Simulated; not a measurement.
C3H2BO:
```
C3H2BO
1.0
   11.38347     7.51434     0.00000
  -11.38347     7.51434     0.00000
   -0.37618     0.00000     3.76920
B O C H
6 6 18 12
Direct
  0.77340   0.38659   0.76843
  0.61341   0.22660   0.76843
  0.61439   0.38561   0.44456
  0.22660   0.61341   0.23157
  0.38659   0.77340   0.23157
  0.38561   0.61439   0.55544
  0.56223   0.27951   0.54892
  0.72049   0.43777   0.54892
  0.71866   0.28134   0.88017
  0.43777   0.72049   0.45108
  0.27951   0.56223   0.45108
  0.28134   0.71866   0.11983
  0.89186   0.44605   0.89097
  0.55395   0.10814   0.89097
  0.55508   0.44492   0.20564
  0.10814   0.55395   0.10903
  0.44605   0.89186   0.10903
  0.44492   0.55508   0.79436
  0.94856   0.39175   0.08715
  0.44472   0.05489   0.80596
  0.60718   0.55300   0.10085
  0.05144   0.60825   0.91285
  0.55528   0.94511   0.19404
  0.39282   0.44700   0.89915
  0.55300   0.60718   0.89915
  0.39175   0.94856   0.91285
  0.05489   0.44472   0.19404
  0.44700   0.39282   0.10085
  0.60825   0.05144   0.08715
  0.94511   0.55528   0.80596
  0.90802   0.30722   0.15552
  0.40212   0.09772   0.65179
  0.69076   0.59401   0.18103
  0.09198   0.69278   0.84448
  0.59788   0.90228   0.34821
  0.30924   0.40599   0.81897
  0.59401   0.69076   0.81897
  0.30722   0.90802   0.84448
  0.09772   0.40212   0.34821
  0.40599   0.30924   0.18103
  0.69278   0.09198   0.15552
  0.90228   0.59788   0.65179
```

Relaxed with r²SCAN+D4. Special points in fractions of this cell's reciprocal vectors: Γ (0.000, 0.000, 0.000); C (0.360, 0.360, 0.000); C2 (-0.360, 0.640, 0.000); Y2 (-0.500, 0.500, 0.000); M2 (-0.500, 0.500, 0.500); D (-0.294, 0.706, 0.500); D2 (0.294, 0.294, 0.500); A (0.000, 0.000, 0.500); L2 (0.000, 0.500, 0.500); V2 (0.000, 0.500, 0.000).

### Question
List the band energies nearest the valence-band maximum at these points for the unnamed program at the r²SCAN+D4 level (PAW).

### Answer
In eV from the valence-band maximum; about four levels below and three above (degenerate sets whole), none deeper than 8.9 eV; points with the same levels are listed once.

```csv
k,below,above
Γ,-0.51 -0.13 -0.03 0.00,3.29 3.36 4.25
C,-0.54 -0.11 -0.03 -0.03,3.34 3.65 3.73
Y2,-0.53 -0.13 -0.03 0.00,3.37 3.52 3.81
M2,-1.03 -0.66 -0.58 -0.54,3.41 3.48 3.94
D,-0.99 -0.68 -0.56 -0.50,3.31 3.72 3.75
A,-0.98 -0.71 -0.53 -0.46,3.26 3.39 4.21
L2,-1.00 -0.69 -0.56 -0.49,3.29 3.65 3.83
V2,-0.55 -0.07 -0.07 -0.03,3.31 3.59 3.86
```

Space group C2/m. This is the covalent organic framework COF-1: boroxine rings joined by 1,4-phenylene, in sheets stacked with a sideways shift from layer to layer. The cell was built from these units, not taken from a measured structure. Whether it is the stable phase at ambient conditions was not checked. The cell was relaxed with r²SCAN+D4 under the symmetry of its start; whether a distortion lowers the energy is not shown.

Potentials: the later of the program's two PAW sets.
